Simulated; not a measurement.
GdN:
```
GdN
1.0
    0.00000     2.49192     2.49192
    2.49192     0.00000     2.49192
    2.49192     2.49192     0.00000
Gd N
1 1
Direct
  0.00000   0.00000   0.00000
  0.50000   0.50000   0.50000
```
The run started spin-polarised and ended ferromagnetic.

Relaxed with PBE in a plane-wave PAW code. Indices refer to the conventional cell of Fm-3m, a = 4.984 Å, b = 4.984 Å, c = 4.984 Å, α = 90.00°, β = 90.00°, γ = 90.00°.

**Question.** Simulate the powder diffraction pattern (Cu Kα, λ = 1.54184 Å; lines above 1 %) up to 2θ = 90°.

**Answer.** Simulated powder pattern, Cu Kα, λ = 1.54184 Å (kinematic, ideal powder, no thermal factors, no anomalous dispersion; the 30 strongest lines at most, above 1 %, up to 2θ = 90°):

| 2θ (°) | d (Å) | I/Imax (%) | hkl |
|---|---|---|---|
| 31.08 | 2.877 | 100 | (111) |
| 36.04 | 2.492 | 73 | (200) |
| 51.89 | 1.762 | 50 | (220) |
| 61.73 | 1.503 | 45 | (311) |
| 64.80 | 1.439 | 17 | (222) |
| 76.45 | 1.246 | 7.8 | (400) |
| 84.79 | 1.143 | 19 | (331) |
| 87.54 | 1.114 | 23 | (420) |

The cell was relaxed with PBE under the symmetry of its start. Spin order of the final state: ferromagnetic, chosen from 3 collinear starts compared on coarse meshes (ties went to the first, and starts can fall back to one state), not a proven ground state. Caveat: open 4f shells can settle in a state that is not the lowest. No Hubbard U is applied. Scalar-relativistic: spin–orbit coupling is off unless named, which matters more the heavier the elements.

Potentials: the later of the program's two PAW sets.
